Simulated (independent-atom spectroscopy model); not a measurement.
# X-ray reflectivity of Rh / GaN / InP

Model calculation of the specular X-ray reflectivity by Parratt recursion with Névot-Croce roughness and Henke factors; no beam divergence or background; θ is the grazing angle of incidence, not 2θ. Photon energy 6930.3 eV; layers from the top.

```
layer  density (g/cm³)  thickness (nm)  roughness of its top (nm)
   Rh             10.7            4.76                       0.63
  GaN             5.57            41.5                       0.71
  InP             4.81       substrate                       0.87
```

| θ (°) | log₁₀ R |
| --- | --- |
| 0.07 | -0.01 |
| 0.09 | -0.02 |
| 0.11 | -0.02 |
| 0.13 | -0.03 |
| 0.15 | -0.03 |
| 0.17 | -0.03 |
| 0.19 | -0.04 |
| 0.21 | -0.04 |
| 0.23 | -0.05 |
| 0.25 | -0.06 |
| 0.27 | -0.06 |
| 0.29 | -0.07 |
| 0.31 | -0.08 |
| 0.33 | -0.09 |
| 0.35 | -0.11 |
| 0.37 | -0.14 |
| 0.39 | -0.28 |
| 0.41 | -0.30 |
| 0.43 | -0.42 |
| 0.45 | -0.43 |
| 0.47 | -0.49 |
| 0.49 | -0.59 |
| 0.51 | -0.63 |
| 0.53 | -0.65 |
| 0.55 | -0.72 |
| 0.57 | -0.81 |
| 0.59 | -0.86 |
| 0.61 | -0.89 |
| 0.63 | -0.95 |
| 0.65 | -1.04 |
| 0.67 | -1.12 |
| 0.69 | -1.16 |
| 0.71 | -1.20 |
| 0.73 | -1.28 |
| 0.75 | -1.38 |
| 0.77 | -1.47 |
| 0.79 | -1.51 |
| 0.81 | -1.56 |
| 0.83 | -1.65 |
| 0.85 | -1.77 |
| 0.87 | -1.86 |
| 0.89 | -1.91 |
| 0.91 | -1.97 |
| 0.93 | -2.07 |
| 0.95 | -2.20 |
| 0.97 | -2.32 |
| 0.99 | -2.39 |
| 1.01 | -2.44 |
| 1.03 | -2.55 |
| 1.05 | -2.71 |
| 1.07 | -2.86 |
| 1.09 | -2.93 |
| 1.11 | -2.98 |
| 1.13 | -3.08 |
| 1.15 | -3.25 |
| 1.17 | -3.39 |
| 1.19 | -3.39 |
| 1.21 | -3.37 |
| 1.23 | -3.41 |
| 1.25 | -3.50 |

The reflectivity stays below one half from 0.41° on. Away from its ends the grid shows 1 minimum deeper than 0.02 in log₁₀ R, and log₁₀ R is -3.5 at 1.25°.
